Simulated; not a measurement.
A run. Input:

Input:
```yaml
crystal:
  lattice:
    - [5.3267387089, 0.0, 0.0]
    - [0.0, 5.3267387089, 0.0]
    - [0.0, 0.0, 3.2479579774]
  atoms:
    - { symbol: Hf, position: [0.2953466789, 0.2953466789, 0.0] }
    - { symbol: Hf, position: [0.7046533211, 0.7046533211, 0.0] }
    - { symbol: Hf, position: [0.2046533211, 0.7953466789, 0.5] }
    - { symbol: Hf, position: [0.7953466789, 0.2046533211, 0.5] }
    - { symbol: N, position: [0.0, 0.0, 0.0] }
    - { symbol: N, position: [0.5, 0.5, 0.5] }
kpoints:
  mp_grid: { grid: [8, 8, 13] }
  band_path:
    path:
      - [[0.0, 0.0, 0.0], [0.0, 0.5, 0.0], [0.5, 0.5, 0.0], [0.0, 0.0, 0.0], [0.0, 0.0, 0.5], [0.0, 0.5, 0.5], [0.5, 0.5, 0.5], [0.0, 0.0, 0.5]]  # Γ-X-M-Γ-Z-R-A-Z
      - [[0.0, 0.5, 0.0], [0.0, 0.5, 0.5]]  # X-R
      - [[0.5, 0.5, 0.0], [0.5, 0.5, 0.5]]  # M-A
    npoints: 12
hamiltonian:
  xc: r2scan
  pseudopotentials: { paw: { folder: ./paw }, kind: paw }
scf:
  n_extra_bands: 12
  convergence: { dr2_threshold: 0.0000000001 }
  occupations: { method: gaussian, width: 0.05 }
checkpoint: { write: metal.run }
output:
  forces: true
  stress: true
  eigenvalues: true
  cutoff_correction: 700 eV
  dos:
    e_range: [-15.0, 12.0]
    de: 0.05
    nscf_kmesh: { grid: [12, 12, 19] }
    projected: { site_lists: { cell: [Hf, N] } }
```

Output (shortened):

```
Pseudopotential: Hf, paw, valence charge 26
Pseudopotential: N, paw, valence charge 5
Functional definition: r2SCAN
Crystal: 6 atoms, lattice volume = 92.158 Å³
Basis set: ecut = 500 eV, 2343 PW (Γ), exchange–correlation on 160×160×96 points (64 copies of the dense FFT grid, shifted against one another)
Bands: 69, of which v1, the nominal top of the filled ones, is band 57 counted from 1 (56 counted from 0)
Symmetry: 16 space group operations
Space group: P42/mnm (ITA 136), of the structure as read, at distance tolerance 4.5e-5 Å
k-points: 105 of 832
iter 1 solved again at ethr=6.09e-4 eV; its pass at ethr=3.10e-3 eV (dr2=6.94e-1 eV) is discarded
SCF iter   1: F=—  HF=-63712.189356 eV  |F-HF|=—  |Δ(HF+E_count)|=         —  Δρ=3.93e-2  dr2=6.94e-1  dr2_τ=2.38e-1  ethr=6.09e-4  ⟨swp⟩=2.0  Hψ=29942  notcnv=0
preconditioner: auto → Kerker (q_TF=auto, 2.827 Å⁻¹)
SCF iter   2: F=—  HF=-63712.738979 eV  |F-HF|=—  |Δ(HF+E_count)|=   5.50e-1  Δρ=2.45e-2  dr2=3.65e-1  dr2_τ=2.26e-2  ethr=6.09e-4  ⟨swp⟩=2.1  Hψ=12703  notcnv=0  defer=1
SCF iter   3: F=—  HF=-63712.874310 eV  |F-HF|=—  |Δ(HF+E_count)|=   1.35e-1  Δρ=1.15e-2  dr2=1.08e-1  dr2_τ=9.42e-3  ethr=3.20e-4  ⟨swp⟩=2.3  Hψ=13758  notcnv=0  defer=53
SCF iter   4: F=—  HF=-63712.879242 eV  |F-HF|=—  |Δ(HF+E_count)|=   4.93e-3  Δρ=3.28e-3  dr2=1.53e-2  dr2_τ=1.00e-3  ethr=9.47e-5  ⟨swp⟩=2.0  Hψ=13144  notcnv=0  defer=257
SCF iter   5: F=—  HF=-63712.875982 eV  |F-HF|=—  |Δ(HF+E_count)|=   3.26e-3  Δρ=1.98e-3  dr2=3.58e-3  dr2_τ=3.21e-4  ethr=1.34e-5  ⟨swp⟩=2.0  Hψ=12673  notcnv=0  defer=258
SCF iter   6: F=—  HF=-63712.874771 eV  |F-HF|=—  |Δ(HF+E_count)|=   1.21e-3  Δρ=6.31e-4  dr2=6.07e-4  dr2_τ=1.12e-5  ethr=3.14e-6  ⟨swp⟩=3.0  Hψ=12521  notcnv=0  defer=258
SCF iter   7: F=—  HF=-63712.874593 eV  |F-HF|=—  |Δ(HF+E_count)|=   1.77e-4  Δρ=1.42e-4  dr2=3.09e-5  dr2_τ=8.09e-7  ethr=5.32e-7  ⟨swp⟩=2.0  Hψ=7932  notcnv=0  defer=258
SCF iter   8: F=—  HF=-63712.874584 eV  |F-HF|=—  |Δ(HF+E_count)|=   9.83e-6  Δρ=3.94e-5  dr2=1.05e-6  dr2_τ=4.41e-8  ethr=2.71e-8  ⟨swp⟩=2.0  Hψ=12457  notcnv=0  defer=258
SCF iter  13: F=-63712.874586 eV  HF=-63712.874586 eV  |F-HF|=3.64e-11  |Δ(HF+E_count)|=  5.82e-11  Δρ=2.52e-7  dr2=4.04e-11  dr2_τ=4.56e-12  ethr=1.00e-12  ⟨swp⟩=9.4  Hψ=31122  notcnv=0
SCF 1 converged in 13 iterations: F = -63712.874586 eV  dr2 = 4.04e-11
NSCF: frozen V_eff on 111 k-points
NSCF: frozen V_eff on 280 k-points
SCF converged after 13 iterations
Free energy (F): -63712.874586 eV
Harris-Foulkes:  -63712.874586 eV  (|F-HF|=3.64e-11)
Internal energy: -63712.872336 eV  (E = F + TS)
E sigma→0 (E₀):  -63712.873461 eV
Entropy (-TS):   -0.002251 eV (-0.375 meV/atom)
Estimated correction to a cutoff of 700 eV: -0.008223 eV
Fermi energy:    19.247115 eV
--- Per-component energies (eV) ---
  E_band       = 110.373108
  E_kinetic    = 1894.589684
  E_local      = -24975.555352  (includes V_loc(G=0)·N_el)
  E_nonlocal   = 296.178730
  E_hartree    = 12210.839985
  E_xc         = -1126.793247
  E_vxc        = -1290.804989  (∫ρ·V_xc dr)
  E_paw        = -31144.621565  (= ΣΔE_a)
  E_vpaw       = -301.228811  (= ΣTr[D̂ρ^β])
  E_aug_tail   = 0.000379  (compensation charges beyond the density's cutoff)
  E_vtau       = 65.513327  (kinetic-family band-sum trace: ∫τ·v_τ [+ j·A + Jᵃ·Aᵃ] dr)
  E_ewald      = -20868.738036
  E_core_change = 1.227087  (= ΣΔE_core)
  E_smearing   = -0.002251  (= −TS)
  E_closure    = 0.000000  (closes the sum)
  Σ components = -63712.874586   (vs F -63712.874586, Δ=0.00e0)
  [band-id]    e_kinetic+e_local+e_nonlocal+2·e_hartree+e_vxc+e_vpaw+e_augmentation_tail+e_vtau = 110.372938   (vs E_band 110.373108, Δ=-1.70e-4)
--- Forces (eV/Å), atoms counted from 1 ---
  atom   1  Hf     0.00014292     0.00014292     0.00000000
  atom   2  Hf    -0.00014292    -0.00014292     0.00000000
  atom   3  Hf    -0.00014292     0.00014292     0.00000000
  atom   4  Hf     0.00014292    -0.00014292     0.00000000
  atom   5  N      0.00000000     0.00000000     0.00000000
  atom   6  N      0.00000000     0.00000000     0.00000000
  max |Σ_I F_I| component: 0.0 eV/Å
--- Stress (GPa, compression-positive) ---
       -0.007695       0.000000       0.000000
        0.000000      -0.007695       0.000000
        0.000000       0.000000       0.002751
  P = ⅓ Tr σ = -0.0042 GPa (-0.042 kbar)
--- Band table (eV; the first three rows and the last of 105) ---
  k-point 0: bands = ["-44.3861", "-44.3206", "-44.3206", "-44.2914", "-13.1533", "-12.6888", "-12.6069", "-12.6069", "-12.3766", "-12.2196", "-12.1449", "-12.1449", "-12.0361", "-12.0361", "-12.0236", "-12.0107", "1.9753", "3.7036", "7.2275", "7.2351", …
  k-point 1: bands = ["-44.3837", "-44.3196", "-44.3196", "-44.2918", "-13.1382", "-12.6772", "-12.5966", "-12.5966", "-12.3944", "-12.2296", "-12.1690", "-12.1690", "-12.0548", "-12.0408", "-12.0408", "-12.0186", "2.0229", "3.6951", "7.2300", "7.2379", …
  k-point 2: bands = ["-44.3770", "-44.3170", "-44.3170", "-44.2931", "-13.0945", "-12.6435", "-12.5666", "-12.5666", "-12.4418", "-12.2624", "-12.2340", "-12.2340", "-12.1385", "-12.0565", "-12.0565", "-12.0422", "2.1560", "3.6658", "7.2375", "7.2458", …
  k-point 104: bands = ["-44.3206", "-44.3206", "-44.3057", "-44.3057", "-12.9845", "-12.9845", "-12.7590", "-12.7590", "-12.2715", "-12.2715", "-12.2541", "-12.2541", "-12.2364", "-12.2364", "-12.1146", "-12.1146", "3.0426", "3.0426", "7.2574", "7.2574", …
```

Cost: about 6 core-minutes (a rough figure) on shared cores.

Space group P4_2/mnm (anti-rutile). The first step of the workflow began from a Materials Project structure, measured or hypothetical; the Crystallography Open Database copy checked does not list it. Whether it is the stable phase at ambient conditions was not checked. Symmetry was held in the r²SCAN relaxation; its stability against distortions is not shown here. The run is not spin-polarised. Scalar-relativistic: spin–orbit coupling is off unless named, which matters more the heavier the elements.

Potentials: the earlier of the program's two PAW sets. The files were generated under PBE; for other functionals the program regenerates the frozen cores, and for LDA and PBEsol the local potential too.

The program is a plane-wave DFT code.
